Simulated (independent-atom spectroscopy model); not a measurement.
Calculated for a thin film: kinematic factor at the mean atomic weight, Rutherford cross section in the laboratory frame with L'Ecuyer screening, area = atoms × cross section. Energy loss, isotope splitting and nuclear resonances are left out, resolution is ideal, and atoms about as light as the ion give no peak. Conditions: 0.2 MeV ¹H ions, scattering angle 170°.

Problem. Which composition gives this spectrum?

```csv
energy (keV),relative intensity
193.5,35.5
195.2,100.0
```

In this model the signal per atom, relative to the largest, is 0.592 for the peak at 193.5, 1.00 for the peak at 195.2.

A. HoSb₂
B. Ho₅Sb₃
C. Ho₂Sb₅
D. HoSb

Solution. B. Assignments: 193.5 Sb, 195.2 Ho. Intensity over signal per atom gives Sb 35.5/0.592 ≈ 60, Ho 100.0/1.00 ≈ 100, in the ratio 3 : 5.
